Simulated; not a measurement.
# BaTiO₃ under strain — ¹³⁵Ba NMR of the central transition

Cell: a structure deposited in the COD, relaxed with PBE at fixed cell and then changed (z compressed by 2 %, ions relaxed).

```cif
data_structure
_symmetry_space_group_name_H-M 'P 1'
_symmetry_Int_Tables_number 1
_cell_length_a 3.9998
_cell_length_b 3.9998
_cell_length_c 3.9376
_cell_angle_alpha 90.000
_cell_angle_beta 90.000
_cell_angle_gamma 90.000
_cell_volume 63.00
loop_
_atom_site_label
_atom_site_type_symbol
_atom_site_fract_x
_atom_site_fract_y
_atom_site_fract_z
_atom_site_occupancy
Ba1 Ba 0.00000 0.00000 0.00160 1
Ti2 Ti 0.50000 0.50000 0.49296 1
O3 O 0.50000 0.50000 0.01371 1
O4 O 0.50000 0.00000 0.50987 1
O5 O 0.00000 0.50000 0.50987 1
```

Sites (sets of like atoms) are named by element and the number of their first atom in this list.

Computed with an electronic-structure code: DFT, PBE, plane waves and PAW, scalar-relativistic, 420 eV cutoff, Γ-centred 8×8×8 k-points, Fermi–Dirac smearing 0.02 eV.

¹³⁵Ba has I = 3/2 and Q = 153.0 mb (Pyykkö 2018); at 11.7 T its Larmor frequency is ν₀ = 49.8 MHz (from the bare nuclear moment; shielding lowers the observed one by a per cent or two). Only the quadrupole interaction is simulated: positions count from each site's isotropic chemical shift, and J coupling is left out, as are shift anisotropy and dipolar coupling, which fast spinning averages.

Simulated pattern of one Ba site (fast magic-angle spinning, Gaussian broadening 0.08 kHz):

| offset (kHz) | height |
| --- | --- |
| -2.713 | 0 |
| -2.633 | 1 |
| -2.553 | 4 |
| -2.473 | 5 |
| -2.393 | 5 |
| -2.313 | 5 |
| -2.233 | 5 |
| -2.154 | 5 |
| -2.074 | 5 |
| -1.994 | 5 |
| -1.914 | 6 |
| -1.834 | 6 |
| -1.754 | 6 |
| -1.674 | 30 |
| -1.594 | 78 |
| -1.515 | 53 |
| -1.435 | 42 |
| -1.355 | 37 |
| -1.275 | 35 |
| -1.195 | 34 |
| -1.115 | 33 |
| -1.035 | 33 |
| -0.955 | 33 |
| -0.875 | 35 |
| -0.796 | 36 |
| -0.716 | 39 |
| -0.636 | 43 |
| -0.556 | 51 |
| -0.476 | 70 |
| -0.396 | 100 |
| -0.316 | 21 |
| -0.236 | 0 |

Q: Which |C_Q| and η does the pattern imply?

A: The pattern spans 2.24 kHz before broadening and its centre of gravity is at -1.04 kHz, which fixes P_Q; the places of the horns and steps fix η. That gives P_Q = 1.44 MHz, |C_Q| = 1.44 MHz and η = 0.00. The sign of C_Q can't be read from the pattern.

An axis of threefold or higher order runs through Ba, so V_zz lies along it and η is zero.

Without spin–orbit coupling (the program notes it for Ba) the gradients can shift by some per cent, and by up to a factor of two, as the program warns. At this changed cell the PBE pressure is 6 GPa.

The relaxation (7 steps) took 55 s of wall time (55 s of CPU time) and 0.57 GiB at its peak, on 1 thread of Intel Xeon Platinum 8488C (Sapphire Rapids) (x86_64; 16 cores open to the job, memory cap 3.0 GiB, no GPU), a shared host with a load of 0.5 a core.
